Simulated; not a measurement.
ZnHgTe2 in space group P-4m2 (No. 115; Zn on 1c, Hg on 1a, Te on 2g), the unnamed program at the PBE level (PAW), all energies at zero smearing, with the estimated change up to a 700 eV cutoff added, with one set of potentials and settings (totals compare only within such a set). Cell of 4 atoms (1 Zn, 1 Hg, 2 Te): -31093.630 eV.

```
element                reference phase  E (eV/atom)
-------  -----------------------------  -----------
Zn           C2/m, 3 atoms in the cell   -3319.0295
Hg       P6_3/mmc, 2 atoms in the cell  -13813.4607
Te         P3_221, 3 atoms in the cell   -6979.9590
```

Formation energy per atom, worked out: (-31093.630 − 1×(-3319.0295) − 1×(-13813.4607) − 2×(-6979.9590))/4 = -0.305 eV/atom (-29 kJ per mol of atoms), at 0 K, without zero-point energy or fitted corrections.

The workflow started from a Materials Project entry (that database holds measured and hypothetical structures alike); the Crystallography Open Database copy checked does not list it. Its standing as an ambient phase is unchecked. The PBE relaxation kept the symmetry of its start; its stability against distortions is not shown here. The references are the lowest solids computed at this level, not always the standard phases. Spin–orbit coupling is left out wherever it is not named.

Potentials: the later of the program's two PAW sets.
